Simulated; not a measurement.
Input file for the program:

Input:
```yaml
crystal:
  lattice:
    - [1.4294516993, 0.8252943234, 4.6873574504]
    - [-1.4294516993, 0.8252943234, 4.6873574504]
    - [0.0, -1.6505886468, 4.6873574504]
  atoms:
    - { symbol: Ge, position: [0.0, 0.0, 0.0] }
    - { symbol: Si, position: [0.5, 0.5, 0.5] }
kpoints:
  mp_grid: { grid: [17, 17, 17] }
  band_path:
    path:
      - [[0.0, 0.0, 0.0], [0.5, 0.5, 0.5], [0.8126666726, 0.1873333274, 0.5]]  # Γ-T-H_2
      - [[0.5, -0.1873333274, 0.1873333274], [0.5, 0.0, 0.0], [0.0, 0.0, 0.0], [0.3436666637, -0.3436666637, 0.0]]  # H_0-L-Γ-S_0
      - [[0.6563333363, 0.0, 0.3436666637], [0.5, 0.0, 0.5], [0.0, 0.0, 0.0]]  # S_2-F-Γ
    npoints: 16
basis: { xc_grid: 2 }
hamiltonian:
  xc: pbesol
  pseudopotentials: { kind: paw }
scf:
  n_extra_bands: 8
  convergence: { dr2_threshold: 0.0000000001 }
  occupations: { method: gaussian, width: 0.05 }
checkpoint: { write: metal.run }
output:
  forces: true
  stress: true
  eigenvalues: true
  cutoff_correction: 700 eV
  dos:
    e_range: [-15.0, 12.0]
    de: 0.05
    nscf_kmesh: { grid: [25, 25, 25] }
    projected: { site_lists: { cell: [Ge, Si] } }
```

Output (shortened):

```
basis.fft_grid_basis auto: the FFT boxes are laid along the combinations [[1, 0, -1], [0, 1, -1], [0, 0, 1]] of the cell's own vectors, 2.859, 2.859 and 4.969 …
Pseudopotential: Ge, paw, valence charge 14
Pseudopotential: Si, paw, valence charge 4
Functional definition: PBEsol
Crystal: 2 atoms, lattice volume = 33.179 Å³
Basis set: ecut = 420 eV, 663 PW (Γ), FFT grids on a1−a3, a2−a3, a3, exchange–correlation on 40×40×72 points (8 copies of the dense FFT grid, shifted against one another)
Bands: 17, of which v1, the nominal top of the filled ones, is band 9 counted from 1 (8 counted from 0)
Symmetry: 12 space group operations
Space group: R-3m (ITA 166), of the structure as read, at distance tolerance 3.2e-5 Å
k-points: 489 of 4913
SCF iter   1: F=—  HF=-4874.154912 eV  |F-HF|=—  |Δ(HF+E_count)|=         —  Δρ=2.51e-3  dr2=7.44e-3  ethr=1.77e-3  ⟨swp⟩=5.2  Hψ=42492  notcnv=0  defer=6
preconditioner: auto → none
SCF iter   2: F=—  HF=-4874.154135 eV  |F-HF|=—  |Δ(HF+E_count)|=   7.77e-4  Δρ=1.97e-3  dr2=4.74e-3  ethr=4.14e-5  ⟨swp⟩=1.0  Hψ=12239  notcnv=0  defer=387
SCF iter   3: F=—  HF=-4874.153262 eV  |F-HF|=—  |Δ(HF+E_count)|=   8.74e-4  Δρ=9.32e-4  dr2=1.03e-3  ethr=2.63e-5  ⟨swp⟩=1.0  Hψ=7105  notcnv=0  defer=387
SCF iter   4: F=—  HF=-4874.153111 eV  |F-HF|=—  |Δ(HF+E_count)|=   1.51e-4  Δρ=5.98e-4  dr2=1.21e-4  ethr=5.71e-6  ⟨swp⟩=2.0  Hψ=11168  notcnv=0  defer=387
SCF iter   5: F=—  HF=-4874.152981 eV  |F-HF|=—  |Δ(HF+E_count)|=   1.30e-4  Δρ=1.09e-4  dr2=1.35e-6  ethr=6.73e-7  ⟨swp⟩=2.0  Hψ=11195  notcnv=0  defer=387
SCF iter   6: F=—  HF=-4874.152973 eV  |F-HF|=—  |Δ(HF+E_count)|=   7.57e-6  Δρ=1.33e-5  dr2=5.22e-8  ethr=7.53e-9  ⟨swp⟩=2.0  Hψ=11245  notcnv=0  defer=387
SCF iter   7: F=—  HF=-4874.152973 eV  |F-HF|=—  |Δ(HF+E_count)|=   3.14e-8  Δρ=6.40e-6  dr2=1.10e-8  ethr=2.90e-10  ⟨swp⟩=2.0  Hψ=9490  notcnv=0  defer=387
SCF iter   8: F=—  HF=-4874.152973 eV  |F-HF|=—  |Δ(HF+E_count)|=   9.16e-9  Δρ=7.75e-7  dr2=1.21e-10  ethr=6.10e-11  ⟨swp⟩=2.0  Hψ=11151  notcnv=0  defer=387
SCF iter   9: F=-4874.152973 eV  HF=-4874.152973 eV  |F-HF|=9.09e-13  |Δ(HF+E_count)|=  1.10e-10  Δρ=5.16e-8  dr2=5.60e-13  ethr=1.00e-12  ⟨swp⟩=7.7  Hψ=33891  notcnv=0
SCF 1 converged in 9 iterations: F = -4874.152973 eV  dr2 = 5.60e-13
NSCF: frozen V_eff on 115 k-points
NSCF: frozen V_eff on 1469 k-points
SCF converged after 9 iterations
Free energy (F): -4874.152973 eV
Harris-Foulkes:  -4874.152973 eV  (|F-HF|=9.09e-13)
Internal energy: -4874.152138 eV  (E = F + TS)
E sigma→0 (E₀):  -4874.152555 eV
Entropy (-TS):   -0.000836 eV (-0.418 meV/atom)
Estimated correction to a cutoff of 700 eV: -0.001737 eV
Fermi energy:    11.042037 eV
--- Per-component energies (eV) ---
  E_band       = -93.973384
  E_kinetic    = 150.702168
  E_local      = -2511.961470  (includes V_loc(G=0)·N_el)
  E_nonlocal   = 442.794461
  E_hartree    = 1122.909309
  E_xc         = -130.747575
  E_vxc        = -112.777196  (∫ρ·V_xc dr)
  E_paw        = -2473.764424  (= ΣΔE_a)
  E_vpaw       = -308.550315  (= ΣTr[D̂ρ^β])
  E_aug_tail   = 0.000311  (compensation charges beyond the density's cutoff)
  E_ewald      = -1475.034414
  E_core_change = 0.949497  (= ΣΔE_core)
  E_smearing   = -0.000836  (= −TS)
  E_closure    =  0.000000  (closes the sum)
  Σ components = -4874.152973   (vs F -4874.152973, Δ=0.00e0)
  [band-id]    e_kinetic+e_local+e_nonlocal+2·e_hartree+e_vxc+e_vpaw+e_augmentation_tail = -93.973424   (vs E_band -93.973384, Δ=-4.02e-5)
--- Forces (eV/Å), atoms counted from 1 ---
  atom   1  Ge     0.00000000     0.00000000     0.00000000
  atom   2  Si     0.00000000     0.00000000     0.00000000
  max |Σ_I F_I| component: 0.0 eV/Å
--- Stress (GPa, compression-positive) ---
       -0.004556       0.000000       0.000000
        0.000000      -0.004556       0.000000
        0.000000       0.000000      -0.014068
  P = ⅓ Tr σ = -0.0077 GPa (-0.077 kbar)
--- Band table (eV; the first three rows and the last of 489) ---
  k-point 0: bands = ["-13.8179", "-13.8034", "-13.8034", "-13.7205", "-13.7205", "-2.8750", "3.2506", "4.6977", "18.5936", "18.5936", "20.8068", "20.9960", "20.9960", "22.1312", "22.1312", "22.3890", "24.3219"]
  k-point 1: bands = ["-13.8154", "-13.8039", "-13.7991", "-13.7231", "-13.7210", "-2.7889", "3.2873", "4.8288", "17.6478", "18.2959", "20.0768", "20.4691", "20.7269", "21.7072", "22.6362", "22.9403", "23.8938"]
  k-point 2: bands = ["-13.8144", "-13.7994", "-13.7867", "-13.7304", "-13.7227", "-2.5306", "3.4119", "5.2065", "15.7476", "17.6638", "18.3570", "19.5010", "20.3412", "20.8914", "22.9634", "23.7420", "24.3499"]
  k-point 488: bands = ["-13.8136", "-13.8038", "-13.7991", "-13.7230", "-13.7209", "-1.4974", "-0.6408", "12.0500", "12.4309", "17.6386", "18.2366", "19.3372", "19.9250", "22.7167", "23.5545", "23.5988", "24.9892"]
```

Cost: very roughly 60 core-seconds on shared cores.

The start of the workflow was typed in or built on a structure type; neither database checked (COD, Materials Project) lists it. Its standing as an ambient phase is unchecked. The cell was relaxed with PBEsol under the symmetry of its start; of distortions, only those at the zone centre were tested, and some modes there are weakly imaginary. Its formation energy is positive at this level, so the cell may be metastable or incomplete. Scalar-relativistic: spin–orbit coupling is off unless named, which matters more the heavier the elements.

Potentials: the later of the program's two PAW sets.

The program is a plane-wave DFT code.
